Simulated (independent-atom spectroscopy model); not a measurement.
Calculated for a thin film: kinematic factor at the mean atomic weight, Rutherford cross section in the laboratory frame with L'Ecuyer screening, area = atoms × cross section. Energy loss, isotope splitting and nuclear resonances are left out, resolution is ideal, and atoms about as light as the ion give no peak. Conditions: 1.5 MeV ⁴He ions, scattering angle 160°.

Q: Which composition gives this spectrum?

| energy (keV) | relative intensity |
| --- | --- |
| 1084 | 11.4 |
| 1296 | 100.0 |

In this model the signal per atom, relative to the largest, is 0.228 for the peak at 1084, 1.00 for the peak at 1296.

A. Ti₃Pd
B. TiPd₂
C. Ti₂Pd
D. Ti₄Pd

A: B. Assignments: 1084 Ti, 1296 Pd. Intensity over signal per atom gives Ti 11.4/0.228 ≈ 50, Pd 100.0/1.00 ≈ 100, in the ratio 1 : 2.
